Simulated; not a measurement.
GaN (rock salt, Fm-3m), a = b = c = 4.217 Å, α = β = γ = 90.00°; the cell used has 2 atoms.

Relaxed with the unnamed program at the r²SCAN level (PAW). Indices refer to the conventional cell of Fm-3m, a = 4.217 Å, b = 4.217 Å, c = 4.217 Å, α = 90.00°, β = 90.00°, γ = 90.00°.

**Question.** Simulate the powder diffraction pattern (Cu Kα, λ = 1.54184 Å; lines above 1 %) up to 2θ = 90°.

**Answer.** Simulated powder pattern, Cu Kα, λ = 1.54184 Å (kinematic, ideal powder, no thermal factors, no anomalous dispersion; the 30 strongest lines at most, above 1 %, up to 2θ = 90°):

```json
[
 {"2θ (°)": "36.92", "d (Å)": "2.435", "I/Imax (%)": "100", "hkl": "(111)"},
 {"2θ (°)": "42.89", "d (Å)": "2.108", "I/Imax (%)": "100", "hkl": "(200)"},
 {"2θ (°)": "62.27", "d (Å)": "1.491", "I/Imax (%)": "61", "hkl": "(220)"},
 {"2θ (°)": "74.65", "d (Å)": "1.271", "I/Imax (%)": "40", "hkl": "(311)"},
 {"2θ (°)": "78.59", "d (Å)": "1.217", "I/Imax (%)": "19", "hkl": "(222)"}
]
```

This is a known high-pressure phase of the composition, computed here at zero pressure and temperature. Symmetry was held in the r²SCAN relaxation; whether a distortion lowers the energy is not shown.

Potentials: the later of the program's two PAW sets.
